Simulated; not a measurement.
**LuSi₂Ir₂: reading a single point**

```
Lu Si Ir
1.0
     0.00000    4.17086    0.00000
     4.17086    0.00000    0.00000
     2.08543    2.08543   -4.74848
Lu Si Ir
1 2 2
Direct
  0.00000 0.00000 0.00000
  0.37800 0.37800 0.24400
  0.62200 0.62200 0.75600
  0.75000 0.25000 0.50000
  0.25000 0.75000 0.50000
```

Single point with PBE, spin-orbit coupling. Cutoff 420 eV, PAW datasets, 6×6×6 Γ-centred k mesh, cold filling (width 0.085 eV).

The state carries no moments; the state need not be the lowest.

(1) Where is the largest force?

(2) What does the stress say?

(3) Which element gives electrons and which takes them?

(4) Is it stable against the elements?

(5) Is there a gap?

Origin: a known structure type with other elements, at an estimated volume, so it need not be a known compound. Caveats: the SCF threshold is loose for a stress.

## Answers

(1) The largest is on Si2 (and as large on other atoms): 0.13 eV/Å, components (0.00, 0.00, 0.13). It makes 0° with the line to a nearest neighbour, Si3 at 2.32 Å, pointing towards it.

(2) The pressure is -2.3 GPa (compression positive), so with the atoms held at these fractions the cell would first shrink. The principal stresses -6.8, -6.8, 6.5 GPa differ, so its shape would change too.

(3) Bader charges in e: Lu +1.72, Si +0.68, Ir -1.54. In the mean Lu gives up most and Ir takes most.

(4) -0.97 eV an atom against the elements' usual phases (free molecules for gases, crystals otherwise, with no correction for O₂ or N₂), so it is bound against them; other compounds may still compete. Relaxing would lower it.

(5) It is a metal, with about 2.2 states/eV a cell as the mean within 0.25 eV of the Fermi level, mostly Ir d (42 %), Lu d (24 %) and Si p (22 %).

Time and hardware: the run behind this (5 atoms in its input) needed 4.8 min (wall time) on 2 threads (processor not recorded). The program was a development build.
